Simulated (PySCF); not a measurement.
## CH2I⁺ cation (SMILES [CH2+]I, charge +1, singlet): values from several kinds of calculation

**Molecular properties.** Highest occupied level: -15.59 eV (M06-2X/def2-TZVPD, PySCF) [1]. Highest occupied level: -13.21 eV (PBE/def2-TZVPD, PySCF) [1]. Mean static polarisability: 37.4 bohr³ (M06-2X/def2-TZVPD, PySCF) [1]. Mean static polarisability: 37.6 bohr³ (PBE/def2-TZVPD, PySCF) [1]. Orbital gap: 5.95 eV (M06-2X/def2-TZVPD, PySCF) [1]. Orbital gap: 1.77 eV (PBE/def2-TZVPD, PySCF) [1].

[1] gas phase, geometry PBE-D3(BJ)/def2-TZVP.

Read each number with its level of theory.
